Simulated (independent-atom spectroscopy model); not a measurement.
Calculated thin-foil intensities (RBEB ionisation, xraylib yields and rates) for an ideal detector. Only a fixed set of main lines is modelled (Kα, Kβ; from Sc Lℓ, Lη, Lα, Lβ1-4,6,15, Lγ1-3; from Gd Mα and Mβ, which are rough), and Siegbahn partners within 80 eV are merged at their weighted mean. Lines under 0.5 % are left out. Conditions: 200 keV beam, spectrum up to 20 keV.

Task: Every element of the compound shows at least one peak. Which elements are present, and in what ratio?

```csv
energy (keV),relative intensity
0.525,96.3
1.979,100.0
2.052,38.7
3.690,63.0
4.013,7.9
8.041,3.0
9.167,62.7
9.650,0.63
10.510,4.0
10.525,0.74
10.708,23.5
10.868,4.8
10.919,11.4
12.513,4.5
12.841,1.0
12.924,1.3
```

In this model the signal per atom, relative to the largest, is 0.321 for the peak at 0.525, 1.00 for the peak at 1.979, 0.630 for the peak at 3.690.

Result: CaIrO₃. Assignments: 0.525 O Kα1,2, 1.979 Ir Mα1,2, 2.052 Ir Mβ, 3.690 Ca Kα1,2, 4.013 Ca Kβ1,3, 8.041 Ir Lℓ, 9.167 Ir Lα1,2, 9.650 Ir Lη, 10.510 Ir Lβ4, 10.525 Ir Lβ6, 10.708 Ir Lβ1, 10.868 Ir Lβ3, 10.919 Ir Lβ2,15, 12.513 Ir Lγ1, 12.841 Ir Lγ2, 12.924 Ir Lγ3. Intensity over signal per atom gives O 96.3/0.321 ≈ 300, Ir 100.0/1.00 ≈ 100, Ca 63.0/0.630 ≈ 100, in the ratio 3 : 1 : 1.
